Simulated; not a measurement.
Ru:
```
Ru
1.0
    0.00000     1.88412     1.88412
    1.88412     0.00000     1.88412
    1.88412     1.88412     0.00000
Ru
1
Direct
  0.00000   0.00000   0.00000
```

Relaxed with PBEsol. Special points in fractions of this cell's reciprocal vectors: Γ (0.000, 0.000, 0.000); X (0.500, 0.000, 0.500); U (0.625, 0.250, 0.625); K (0.375, 0.375, 0.750); L (0.500, 0.500, 0.500); W (0.500, 0.250, 0.750).

List the band energies nearest the Fermi level at these points for DFT-PBEsol with PAW potentials.

In eV from the Fermi level; about four levels below and three above (degenerate sets whole), none deeper than 8.9 eV; … stands for higher levels left out; points with the same levels are listed once.

| k | below | above |
|---|---|---|
| Γ | -8.09 -2.68 -2.68 -2.68 | … |
| X | -6.58 -6.10 | 1.74 … |
| U | -5.64 -4.71 -1.55 | 0.15 … |
| L | -6.25 -2.81 -2.81 | 0.96 … |
| W | -5.08 -3.57 -3.57 -0.53 | … |

Space group Fm-3m (fcc (Cu type)). The workflow started from an entry of the Crystallography Open Database (COD), which files this formula under 2 space groups. It is not the phase usual at ambient conditions (space group No. 194). The cell was relaxed with PBEsol under the symmetry of its start; whether a distortion lowers the energy is not shown. The run is not spin-polarised. Spin–orbit coupling is left out wherever it is not named.

Potentials: the later of the program's two PAW sets.
